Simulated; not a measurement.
The relaxed structure here is a generated cell of Zr: the first start was made by placing the elements on the sites of a structure type, and the end was not matched to a known phase here, so it may be hypothetical. Known forms of Zr include space group No. 194.

A relaxed structure of Zr. Level of theory: PBEsol (plane waves to 420 eV, PAW, scalar-relativistic).

```
CELL_PARAMETERS angstrom
      1.58782     0.91673     7.71456
     -1.58782     0.91673     7.71456
      0.00000    -1.83346     7.71456
ATOMIC_POSITIONS crystal
  Zr 0.00000 0.00000 0.00000
  Zr 0.22281 0.22281 0.22281
  Zr 0.77719 0.77719 0.77719
```

Find the space group and the Wyckoff positions (tolerance 0.01 Å).

Space group R-3m, hexagonal axes (No. 166); a = 3.176 Å, b = 3.176 Å, c = 23.144 Å, α = 90.00°, β = 90.00°, γ = 120.00°

| atom | site | symmetry | x | y | z |
|---|---|---|---|---|---|
| Zr | 3a | -3m | 0.0000 | 0.0000 | 0.0000 |
| Zr | 6c | 3m | 0.0000 | 0.0000 | 0.2228 |

This is the AFLOW prototype A_hR3_166_ac (C19, as in Sm).

Give the shortest distances between elements (the closest pairs, up to four, under 3.6 Å).

Zr–Zr 3.15 Å.

The volume per atom is 22.46 Å³ and the band gap comes out as no gap (metallic). The density of states at the Fermi level comes out as about 1.2 states/eV/atom (0.05 eV Fermi–Dirac broadening, 17×17×17 k-mesh).

No spin polarisation in the result.

The run could not lose the symmetry of its start; a randomly shaken copy of 6 atoms returns to this structure.
